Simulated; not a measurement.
MgO (rock salt)

```xyz
2
Lattice="0.0000 2.1071 2.1071 2.1071 0.0000 2.1071 2.1071 2.1071 0.0000" Properties=species:S:1:pos:R:3 pbc="T T T"
Mg     0.0000     0.0000     0.0000
O      2.1071     2.1071     2.1071
```

Grid over V/V₀ and (c/a)/(c/a)₀, subscript 0 meaning the relaxed cell; the conventional c axis lies along z; no internal relaxation.

Computed with PBEsol (plane waves to 420 eV, PAW, scalar-relativistic). k mesh 13×13×13 (Γ-centred), Fermi-Dirac smearing 0.05 eV. Stress and pressure are positive under compression. MgO was relaxed with its symmetry unable to fall. The relaxation of MgO began in P3_121 and ended in this group.

At one point of the scan the stress tensor (GPa) is:

```
   -2.3      0.0      0.0
    0.0     -2.3      0.0
    0.0      0.0     -6.6
```

Problem. Which point is it?
A. V/V₀ = 1.000, (c/a)/(c/a)₀ = 1.027
B. V/V₀ = 1.027, (c/a)/(c/a)₀ = 0.973
C. V/V₀ = 1.053, (c/a)/(c/a)₀ = 0.920
D. V/V₀ = 1.027, (c/a)/(c/a)₀ = 1.027

Solution. D, V/V₀ = 1.027, (c/a)/(c/a)₀ = 1.027

(A scan under strain: stresses follow from slopes of the energy per volume, elastic moduli from its curvatures.)
